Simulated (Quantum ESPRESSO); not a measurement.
```xyz
2
Lattice="0.0000 2.2084 2.2760 2.2760 0.0000 2.2760 2.2760 2.2084 0.0000" Properties=species:S:1:pos:R:3 pbc="T T T"
Ga     0.0000     0.0000     0.0000
N      3.4141     3.3126     3.4141
```
The cell was made here from a computed Materials Project entry: strained by -2 % along the cube axis and by +1 % across it, atoms relaxed (PBE without dispersion, pw.x of a modified build of Quantum ESPRESSO, symmetry kept). The parent is GaN in F-43m. Stability against distortions was not tested.

A lattice sum over point charges, one formal value an element (Ga +3, N -3), with no Sternheimer factor, costs far less than a self-consistent run. Taken along the main axis of each site's self-consistent tensor, it gives:

```json
[
 {"site": "Ga (atom 1)", "V along that axis, point charges (a.u.)": "0.007"},
 {"site": "N (atom 2)", "V along that axis, point charges (a.u.)": "-0.007"}
]
```

**Question.** How do the values of the PAW reconstruction of the field gradient on a scalar-relativistic PBE ground state (Quantum ESPRESSO, JTH datasets) compare?

**Answer.** 
```
site  Vzz, PAW (a.u.)  PAW over point charges
----  ---------------  ----------------------
Ga              0.087                      12
N              -0.036                     5.1
```
  Cores are frozen. Against all-electron runs on small test molecules, this scheme's |Vzz| missed by −8 % on Ga, under 1 % on N.
